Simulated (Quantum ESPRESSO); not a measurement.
Electric field gradients in BaSrO$_{2}$ (changed cell)

```yaml
crystal:
  lattice:
    - [1.89147, 1.09204, 6.38213]
    - [-1.89147, 1.09204, 6.38213]
    - [0.00000, -2.18409, 6.38213]
  atoms:
    - { symbol: Ba, position: [0.00000, 0.00000, 0.00000] }
    - { symbol: Sr, position: [0.50000, 0.50000, 0.50000] }
    - { symbol: O, position: [0.75533, 0.75533, 0.75533] }
    - { symbol: O, position: [0.24467, 0.24467, 0.24467] }
```
The cell was made here from a computed Materials Project entry: strained by +2 % along the unique axis and by -1 % across it, atoms relaxed (PBE without dispersion, pw.x of a modified build of Quantum ESPRESSO, symmetry kept). The parent is BaSrO2 in R-3m; whether this form has been observed was not checked. Stability against distortions was not tested.

Principal values are ordered |Vxx| ≤ |Vyy| ≤ |Vzz|, η = (Vxx − Vyy)/Vzz, and C_Q = eQVzz/h is given by its size. Cores are frozen. Ba, Sr had no test against all-electron runs. Spin–orbit coupling is left out, a limit on Ba.

Quadrupole moments taken as inputs (sizes, barn, from the tables of PySCF and pymatgen): ¹³⁷Ba 0.245, ⁸⁷Sr 0.305, ¹⁷O 0.0256.

What do the calculations give at each independent site (field gradients by PBE PAW (JTH datasets; density from pw.x of Quantum ESPRESSO, gradients reconstructed from it by a script), 22.5 Ha, k-mesh 7×7×7 through Γ)?


```tsv
site	site symmetry	Vzz (a.u.)	η_Q	∣C_Q∣ (MHz)
Ba (atom 1)	-3m	-0.937	0.00	53.9 (¹³⁷Ba)
Sr (atom 2)	-3m	0.135	0.00	9.71 (⁸⁷Sr)
O (atoms 3, 4)	3m	under 0.02	–	under 0.12 (¹⁷O)
```
